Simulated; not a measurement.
# A decomposition energy, worked out: TaAl2N3

Method: DFT PBE, scalar-relativistic, plane waves, PAW. Settings: cutoff 420 eV, Γ-centred meshes spaced at most about 0.3 Å⁻¹, and about 0.25 Å⁻¹ or finer for metals (2π included), Gaussian smearing. No spin polarisation.

Energies over the elements count from the elements' standard structures at the same level (N₂ as a molecule), with no fitted energy shifts.

Temperature and zero-point effects are left out. These runs have no spin–orbit coupling, which can matter for Ta.

A trial structure of TaAl2N3 (reached from: Ta and Al ordered on tungsten carbide sites; relaxed: space group P-6m2 (No. 187), a = 2.892 Å, c = 8.064 Å) has a formation energy of -0.748 eV/atom. At its composition the lowest mixture among the elements and 11 reference phases computed alike (others may be missing) consists of these:

```tsv
phase	source	ΔE_f (eV/atom)
AlN (P6_3mc)	COD	-1.368
TaN (P-62m)	Materials Project	-1.164
```

Problem. Write the balanced decomposition and find its energy per atom, per formula unit and per mole of formula units.

Solution. Balancing Ta, Al and N gives TaAl2N3 → 2 AlN + TaN. The left side holds 6 atoms, and the products take 4/6 (AlN) and 2/6 (TaN) of them. The mixture therefore lies at 4/6 × (-1.368) + 2/6 × (-1.164) = -1.300 eV/atom. The reaction energy is -1.300 − (-0.748) = -0.552 eV/atom. Times 6 atoms that is -3.312 eV per TaAl2N3, and times 96.485 it is -320 kJ per mole of TaAl2N3. Decomposition is downhill, so the trial structure is unstable against this mixture.
